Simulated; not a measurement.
The relaxed structure here is a generated cell of PtSe2: the first start was made by a random draw of sites in a space group, and the end was not matched to a known phase here, so it may be hypothetical. Known forms of PtSe2 include space group No. 164.

The end point of a relaxation of PtSe$_{2}$. All values below come from PBEsol (plane waves to 420 eV, PAW, scalar-relativistic).

```cif
data_Pt3Se6
_chemical_formula_sum 'Pt3 Se6'
_space_group_name_H-M_alt 'P 1'
_space_group_IT_number 1
_cell_length_a 9.47609
_cell_length_b 7.71731
_cell_length_c 6.41675
_cell_angle_alpha 83.661
_cell_angle_beta 54.039
_cell_angle_gamma 42.300
loop_
_space_group_symop_operation_xyz
  'x, y, z'
loop_
_atom_site_label
_atom_site_type_symbol
_atom_site_fract_x
_atom_site_fract_y
_atom_site_fract_z
_atom_site_occupancy
Pt1 Pt 0.18442 0.81558 0.18442 1
Pt2 Pt 0.81558 0.18442 0.81558 1
Pt3 Pt 0.50000 0.50000 0.50000 1
Se1 Se 0.54071 0.24009 0.75991 1
Se2 Se 0.75991 0.45929 0.54071 1
Se3 Se 0.24009 0.54071 0.45929 1
Se4 Se 0.45929 0.75991 0.24009 1
Se5 Se 0.00000 0.50000 0.00000 1
Se6 Se 0.50000 0.00000 0.50000 1
```

Q: Find the space group and the Wyckoff positions (tolerance 0.01 Å).

A: Space group Fmmm (No. 69); a = 4.677 Å, b = 11.951 Å, c = 14.709 Å, α = β = γ = 90.00°

```
atom  site  symmetry       x       y       z
----  ----  --------  ------  ------  ------
Pt      8h       m2m  0.0000  0.1844  0.0000
Pt      4b       mmm  0.5000  0.5000  0.5000
Se     16m       m..  0.0000  0.3497  0.1096
Se      8d     .2/m.  0.2500  0.0000  0.2500
```

Q: Give the shortest distances between elements (the closest pairs, up to four, under 3.6 Å).

A: Se–Se 2.34 Å; Pt–Se 2.41 Å; Pt–Pt 2.82 Å.

Volume per atom: 22.84 Å³
Band gap: no gap (metallic)
Density of states at the Fermi level: about 0.50 states/eV/atom (0.05 eV Fermi–Dirac broadening, 11×11×11 k-mesh)

The Se atoms on the 8d site form straight, evenly spaced chains along a (Se–Se 2.34 Å). The run was not spin-polarised, so magnetic states were not tried.

The run could not lose the symmetry of its start, so the end can be a saddle point.
